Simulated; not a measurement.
Values for one crystal, relaxed and computed with DFT-PBEsol with PAW potentials; other levels are named.

```yaml
volume_per_atom: 21.27 Å³
band_gap: 0.33 eV (indirect)
smallest_direct_gap_on_the_standard_path: 0.88 eV
Electron effective mass with spin–orbit coupling: 0.11, 0.19, 0.90 mₑ (principal values)
electron_effective_mass: 0.11, 0.19, 0.90 mₑ (principal values)
Electronic dielectric constant ε∞ (DFPT): 15.3 (xx = yy), 15.5 (zz)
Pressure derivative B′: 4.5
```

Problem. Which compound is it?
A) AlBN2, chalcopyrite
B) SiGe, R-3m (Si on 6c, Ge on 6c)
C) BP, P4_2/mnm (B on 4f, P on 4g)
D) BeS, NiAs type

Solution. B, SiGe, R-3m (Si on 6c, Ge on 6c)

The start of the workflow was typed in or built on a structure type; neither database checked (COD, Materials Project) lists it. Whether it is the stable phase at ambient conditions was not checked. The cell was relaxed with PBEsol under the symmetry of its start; of distortions, only those at the zone centre were tested. Scalar-relativistic: spin–orbit coupling is off unless named, which matters more the heavier the elements.

Potentials: the earlier of the program's two PAW sets. The files were generated under PBE; for other functionals the program regenerates the frozen cores, and for LDA and PBEsol the local potential too.
